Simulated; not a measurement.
## Straining MnHg

Theory: DFT PBEsol, scalar-relativistic, plane waves, PAW. Run with 420 eV cutoff, 16×16×16 k-mesh, Gaussian smearing of 0.10 eV, collinear spin.

The relaxed crystal:

```yaml
crystal:
  lattice:
    - [3.23958, 0.00000, 0.00000]
    - [0.00000, 3.23958, 0.00000]
    - [0.00000, 0.00000, 3.23958]
  atoms:
    - { symbol: Mn, position: [0.50000, 0.50000, 0.50000] }
    - { symbol: Hg, position: [0.00000, 0.00000, 0.00000] }
```

Deformation: uniaxial strain along c, with the lengths of a and b and the atoms relaxed and the angles held, all within the symmetry that the strain leaves. Energies are extrapolated to zero smearing. Stress is positive in compression, on the Cartesian axes of the cell above. On this cell's mesh the reference holds a stress of up to 0.36 GPa.

Spin-orbit coupling is left out, which matters for the bands and energies of heavy elements.

| strain (%) | ΔE (meV/atom) | a (Å) | b (Å) | c (Å) | σxx (GPa) | σyy (GPa) | σzz (GPa) | moment (μB/cell) |
| --- | --- | --- | --- | --- | --- | --- | --- | --- |
| -6.0 | 3.5 | 3.336 | 3.336 | 3.045 | 0.00 | 0.00 | 1.63 | 3.71 |
| -4.0 | 0.8 | 3.309 | 3.309 | 3.110 | 0.00 | 0.00 | 0.87 | 3.75 |
| -2.0 | -0.1 | 3.279 | 3.279 | 3.175 | 0.00 | 0.00 | 0.18 | 3.76 |
| +0.0 | 0.0 | 3.240 | 3.240 | 3.240 | 0.36 | 0.36 | 0.36 | 3.74 |
| +2.0 | -0.3 | 3.215 | 3.215 | 3.304 | 0.00 | 0.00 | 0.04 | 3.76 |
| +4.0 | -0.3 | 3.182 | 3.182 | 3.369 | 0.01 | 0.01 | -0.09 | 3.73 |
| +6.0 | -0.1 | 3.149 | 3.149 | 3.434 | 0.00 | 0.00 | -0.09 | 3.72 |

Wall times with 2 atoms in the input, where recorded: PBEsol single point, 10 s on one thread of Intel Xeon 6975P-C (Granite Rapids); PBEsol cell relaxation (6 runs), 2.8 to 3.7 min each on one thread of Arm Neoverse V1. Launch command: `dft run input.yaml --threads 1 --pin off --max-ram 2560MiB --backend cpu --events-out ev --progress --plain --runs-dir out`. Each time covers all that its run computed. The hosts were shared with other jobs. The program was a development build.
